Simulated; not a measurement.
An input:

Input:
```yaml
crystal:
  lattice:
    - [2.8539570906, 0.0, 0.0]
    - [-1.4269785453, 2.4715993418, 0.0]
    - [0.0, 0.0, 13.3817592598]
  atoms:
    - { symbol: Al, position: [0.6666666667, 0.3333333333, 0.25] }
    - { symbol: Al, position: [0.3333333333, 0.6666666667, 0.75] }
    - { symbol: Ru, position: [0.3333333333, 0.6666666667, 0.4040318706] }
    - { symbol: Ru, position: [0.6666666667, 0.3333333333, 0.5959681294] }
    - { symbol: Ru, position: [0.6666666667, 0.3333333333, 0.9040318706] }
    - { symbol: Ru, position: [0.3333333333, 0.6666666667, 0.0959681294] }
    - { symbol: C, position: [0.0, 0.0, 0.5] }
    - { symbol: C, position: [0.0, 0.0, 0.0] }
kpoints:
  mp_grid: { grid: [16, 16, 3] }
basis: { xc_grid: 2 }
hamiltonian:
  xc: pbesol
  pseudopotentials: { kind: paw }
scf:
  occupations: { method: gaussian, width: 0.05 }
relax:
  f_tol: 0.002
  max_steps: 60
  cell: { stress_tol: 0.03 }
output: { eigenvalues: true }
```

Question: How many symmetry operations and irreducible k-points will the run report?

Answer: 24 operations, 60 of 768 k-points.

Question: With a cutoff of 420 eV, how many plane waves at Γ?

Answer: 1857.

It took around 50 core-seconds (rough) on shared server cores.

Space group P6_3/mmc. The start of the workflow was typed in or built on a structure type; neither database checked (COD, Materials Project) lists it. Whether it is the stable phase at ambient conditions was not checked. Symmetry was held in the PBEsol relaxation; whether a distortion lowers the energy is not shown. No spin polarisation was allowed.

Potentials: the later of the program's two PAW sets.

The program is a plane-wave DFT code.
